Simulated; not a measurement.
Crystals of one space group, with the same sites and like axis ratios (P6/mmm), relaxed and computed with plane-wave PAW PBE.

```csv
crystal,a (Å),V (Å³/atom),ΔH_f (eV/atom),B₀ by P(V) fit (GPa)
NbSi,5.580,19.32,-0.09,139
NbP,…,…,…,…
MoP,5.390,16.51,-0.06,183
NbAs,5.662,19.70,-0.32,136
```

### Question
Some entries are withheld; supply them.

### Answer

- NbP, a (Å): 5.589
- NbP, V (Å³/atom): 18.09
- NbP, ΔH_f (eV/atom): -0.46
- NbP, B₀ by P(V) fit (GPa): 153

Constructed cells (a structure type filled with these elements, in neither database checked): NbSi, P6/mmm (Nb on 3f, Si on 1a, Si on 2d); NbP, P6/mmm (Nb on 3f, P on 1a, P on 2d); MoP, P6/mmm (Mo on 3f, P on 1a, P on 2d); NbAs, P6/mmm (Nb on 3f, As on 1a, As on 2d). All cells were relaxed under the symmetry of their starts (and spin orders); stability against distortions was not tested throughout. Rows with no word on spin ran without spin polarisation. Scalar-relativistic: spin–orbit coupling is off unless named, which matters more the heavier the elements.

Potentials: the later of the program's two PAW sets.

Formation energies count from the lowest solids of the elements computed at the same level, not from gases.
